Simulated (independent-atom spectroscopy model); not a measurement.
X-ray reflectivity of ZnSe / AlN / Au / Ru / MgO

Model calculation of the specular X-ray reflectivity by Parratt recursion with Névot-Croce roughness and Henke factors; no beam divergence or background; θ is the grazing angle of incidence, not 2θ. Photon energy 8047.8 eV; layers from the top.

| layer | density (g/cm³) | thickness (nm) | roughness of its top (nm) |
| --- | --- | --- | --- |
| ZnSe | 4.87 | 27.5 | 0.51 |
| AlN | 3.15 | 23.5 | 0.5 |
| Au | 16.56 | 12.2 | 0.69 |
| Ru | 12.28 | 49.9 | 0.55 |
| MgO | 3.58 | substrate | 0.95 |

(θ (°), log₁₀ R): (0.060, -0.01), (0.070, -0.01), (0.080, -0.01), (0.090, -0.01), (0.100, -0.01), (0.110, -0.01), (0.120, -0.01), (0.130, -0.01), (0.140, -0.01), (0.150, -0.02), (0.160, -0.02), (0.170, -0.02), (0.180, -0.02), (0.190, -0.02), (0.200, -0.02), (0.210, -0.03), (0.220, -0.03), (0.230, -0.03), (0.240, -0.04), (0.250, -0.04), (0.260, -0.05), (0.270, -0.07), (0.280, -0.18), (0.290, -0.09), (0.300, -0.12), (0.310, -0.22), (0.320, -0.71), (0.330, -0.63), (0.340, -0.24), (0.350, -0.25), (0.360, -0.44), (0.370, -0.58), (0.380, -0.30), (0.390, -0.21), (0.400, -0.22), (0.410, -0.28), (0.420, -0.40), (0.430, -0.43), (0.440, -0.34), (0.450, -0.29)

Away from its ends the grid shows 4 minima deeper than 0.02 in log₁₀ R, and log₁₀ R is -0.3 at 0.45°. Above the critical angle this step would barely resolve the fastest fringes.
